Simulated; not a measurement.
Data:

Si$_{2}$BSb:
```cif
data_BSbSi2
_chemical_formula_sum 'B1 Sb1 Si2'
_space_group_name_H-M_alt 'P 1'
_space_group_IT_number 1
_cell_length_a 6.74299
_cell_length_b 6.74299
_cell_length_c 6.74299
_cell_angle_alpha 31.599
_cell_angle_beta 31.599
_cell_angle_gamma 31.599
loop_
_space_group_symop_operation_xyz
  'x, y, z'
loop_
_atom_site_label
_atom_site_type_symbol
_atom_site_fract_x
_atom_site_fract_y
_atom_site_fract_z
_atom_site_occupancy
B1 B 0.98941 0.98941 0.98941 1
Sb1 Sb 0.10998 0.10998 0.10998 1
Si1 Si 0.51379 0.51379 0.51379 1
Si2 Si 0.63685 0.63685 0.63685 1
```

This is the PBEsol-relaxed structure.

Q: All from the unnamed program at the PBEsol level (PAW), unless another level is named. Predict the electronic character.

A: metallic (no gap).

Q: Give the formation energy from the elements (no fitted shifts).

A: 0.36 eV/atom.

Q: Predict the density of states at the Fermi level.

A: 0.15 states/eV per atom (mean over ±0.08 eV).

Space group R3m. The start of the workflow was typed in or built on a structure type; neither database checked (COD, Materials Project) lists it. Its standing as an ambient phase is unchecked. The cell was relaxed with PBEsol under the symmetry of its start; its stability against distortions is not shown here. The volume moved by 18 % from the start of the relaxation. Its formation energy is positive at this level, so the cell may be metastable or incomplete. The references are the lowest solids computed at this level, not always the standard phases. Spin–orbit coupling is left out wherever it is not named.

Potentials: the earlier of the program's two PAW sets. The files were generated under PBE; for other functionals the program regenerates the frozen cores, and for LDA and PBEsol the local potential too.
